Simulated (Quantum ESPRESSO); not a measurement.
pw.x input (Quantum ESPRESSO 7.5; PBE, PseudoDojo stringent norm-conserving files, scalar-relativistic):

```
&CONTROL
  calculation = 'scf'
  pseudo_dir = './pseudo'
  outdir = './out'
  tprnfor = .true.
  tstress = .true.
/
&SYSTEM
  ibrav = 0
  nat = 3
  ntyp = 2
  ecutwfc = 124.0
  ecutrho = 496.0
  occupations = 'smearing'
  smearing = 'fd'
  degauss = 0.002
  nbnd = 25
/
&ELECTRONS
  conv_thr = 3e-10
/
ATOMIC_SPECIES
Ca 40.0780 Ca.upf
Ge 72.6300 Ge.upf
CELL_PARAMETERS angstrom
  0.000000000000   3.556158925000   3.556158925000
  3.556158925000   0.000000000000   3.556158925000
  3.556158925000   3.556158925000   0.000000000000
ATOMIC_POSITIONS crystal
Ca   0.750000000000   0.750000000000   0.750000000000
Ca   0.250000000000   0.250000000000   0.250000000000
Ge   0.000000000000   0.000000000000  -0.000000000000
K_POINTS automatic
6 6 6 0 0 0
```

End of the output:

```
     total energy              =    -714.27269329 Ry
     estimated scf accuracy    <       0.00000011 Ry
     total energy              =    -714.27269331 Ry
     estimated scf accuracy    <          5.3E-10 Ry
     total energy              =    -714.27269332 Ry
     estimated scf accuracy    <          6.7E-10 Ry
[...]
     the Fermi energy is     6.8662 ev
!    total energy              =    -714.27269332 Ry
     estimated scf accuracy    <          1.0E-10 Ry
     smearing contrib. (-TS)   =      -0.00000020 Ry
     internal energy E=F+TS    =    -714.27269311 Ry
     The total energy is F=E-TS. E is the sum of the following terms:
     one-electron contribution =    -645.11145073 Ry
     hartree contribution      =     317.38293825 Ry
     xc contribution           =     -84.49095506 Ry
     ewald contribution        =    -302.05322556 Ry
     convergence has been achieved in  10 iterations
     Forces acting on atoms (cartesian axes, Ry/au):
     atom    1 type  1   force =    -0.00000000    0.00000000    0.00000000
     atom    2 type  1   force =    -0.00000000    0.00000000    0.00000000
     atom    3 type  2   force =    -0.00000000   -0.00000000    0.00000000
     Total force =     0.000000     Total SCF correction =     0.000000
     Computing stress (Cartesian axis) and pressure
          total   stress  (Ry/bohr**3)                   (kbar)     P=       14.49
   0.00009848   0.00000000   0.00000000           14.49        0.00        0.00
   0.00000000   0.00009848   0.00000000            0.00       14.49        0.00
   0.00000000   0.00000000   0.00009848            0.00        0.00       14.49
```
In a gapped system the printed Fermi energy is only some level inside the gap.

Spin-orbit coupling is not included.

Geometry relaxed with PBEsol.
